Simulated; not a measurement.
ZrCl2:
Space group R3m, hexagonal axes (No. 160); a = b = 3.335 Å, c = 18.876 Å, α = β = 90.00°, γ = 120.00°

| atom | site | symmetry | x | y | z |
|---|---|---|---|---|---|
| Zr | 3a | 3m | 0.0000 | 0.0000 | 0.9999 |
| Cl | 3a | 3m | 0.0000 | 0.0000 | 0.5777 |
| Cl | 3a | 3m | 0.0000 | 0.0000 | 0.7555 |
(The calculation used a cell of 3 atoms; values per cell refer to that cell.)

Relaxed with LDA.

Task: Give the optical modes at the zone centre with their infrared and Raman activity from DFPT, plane-wave PAW LDA.

Result: Transverse frequencies, without the LO–TO term; a row sums one degenerate level.

```tsv
ω (cm⁻¹)	degeneracy	IR ((D/Å)²/amu)	Raman (Å⁴/amu)	activity	symmetry
211	2	0.00	4.6	Raman	E
277	2	0.96	840	IR+Raman	E
282	1	0.00	740	Raman	A1
356	1	0.35	2.6	IR+Raman	A1
```

Task: How high does the top mode go among those that the LO–TO term moves?

Result: 279 cm⁻¹ for q along x, 279 cm⁻¹ for q along y, 360 cm⁻¹ for q along z.

The first step of the workflow began from a Materials Project structure, measured or hypothetical; the Crystallography Open Database files this formula in space group No. 160, but the cells were not matched. Whether it is the stable phase at ambient conditions was not checked. The LDA relaxation kept the symmetry of its start; of distortions, only those at the zone centre were tested. The run is not spin-polarised. A crystal of weakly bound layers computed without a dispersion correction: the cell and the soft elastic constants depend strongly on that.

Potentials: the later of the program's two PAW sets.
